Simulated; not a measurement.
## Frozen-phonon scan for MgSe (rock salt)

Relaxed MgSe (rock salt):

```xyz
2
Lattice="0.0000 2.7361 2.7361 2.7361 0.0000 2.7361 2.7361 2.7361 0.0000" Properties=species:S:1:pos:R:3 pbc="T T T"
Se     0.0000     0.0000     0.0000
Mg     2.7361     2.7361     2.7361
```

A phonon eigenvector at Γ is frozen into this cell: atom i moves by Q times the vector below, so Q is the largest atomic displacement, in Å. The cell is held. It is one choice among 3 degenerate patterns.

```csv
atom,x,y,z
Se1,0.000,0.000,-0.308
Mg2,0.000,0.000,1.000
```

Computed with r2SCAN (plane waves to 500 eV, PAW, scalar-relativistic). k mesh 10×10×10 (Γ-centred), Fermi-Dirac smearing 0.05 eV. E stands for the smeared free energy. Stress and pressure are positive under compression. MgSe was relaxed with its symmetry unable to fall. ΔE is measured from the undisplaced structure.

```json
[
 {"Q (Å)": "-0.180", "ΔE (meV/cell)": "74.0", "−dE/dQ from forces (eV/Å)": "0.945", "P (GPa)": "1.48"},
 {"Q (Å)": "-0.150", "ΔE (meV/cell)": "49.1", "−dE/dQ from forces (eV/Å)": "0.725", "P (GPa)": "1.01"},
 {"Q (Å)": "-0.120", "ΔE (meV/cell)": "30.2", "−dE/dQ from forces (eV/Å)": "0.539", "P (GPa)": "0.64"},
 {"Q (Å)": "-0.090", "ΔE (meV/cell)": "16.4", "−dE/dQ from forces (eV/Å)": "0.381", "P (GPa)": "0.36"},
 {"Q (Å)": "-0.060", "ΔE (meV/cell)": "7.1", "−dE/dQ from forces (eV/Å)": "0.243", "P (GPa)": "0.15"},
 {"Q (Å)": "-0.030", "ΔE (meV/cell)": "1.8", "−dE/dQ from forces (eV/Å)": "0.118", "P (GPa)": "0.03"},
 {"Q (Å)": "0.000", "ΔE (meV/cell)": "0.0", "−dE/dQ from forces (eV/Å)": "0.000", "P (GPa)": "0.00"},
 {"Q (Å)": "0.030", "ΔE (meV/cell)": "1.8", "−dE/dQ from forces (eV/Å)": "-0.118", "P (GPa)": "0.03"},
 {"Q (Å)": "0.060", "ΔE (meV/cell)": "7.1", "−dE/dQ from forces (eV/Å)": "-0.243", "P (GPa)": "0.15"},
 {"Q (Å)": "0.090", "ΔE (meV/cell)": "16.4", "−dE/dQ from forces (eV/Å)": "-0.381", "P (GPa)": "0.36"},
 {"Q (Å)": "0.120", "ΔE (meV/cell)": "30.2", "−dE/dQ from forces (eV/Å)": "-0.539", "P (GPa)": "0.64"},
 {"Q (Å)": "0.150", "ΔE (meV/cell)": "49.1", "−dE/dQ from forces (eV/Å)": "-0.725", "P (GPa)": "1.01"},
 {"Q (Å)": "0.180", "ΔE (meV/cell)": "74.0", "−dE/dQ from forces (eV/Å)": "-0.945", "P (GPa)": "1.48"}
]
```

Summary:

The energy at Q = 0.180 Å is 74.0 meV/cell. Space group of the distorted cell: I4mm (No. 107), lowered from Fm-3m. Symmetry of the curve: even: the same for both signs. Shape of the curve: a single well with its minimum at or next to zero displacement. Harmonic wavenumber from the curvature (finite differences): 183 cm⁻¹. Wavenumber by perturbation theory (DFPT, on another k mesh): 182 cm⁻¹.

(For displaced atoms, the force is minus the slope of the energy, and its curvature is a force constant, which sets phonon frequencies.)
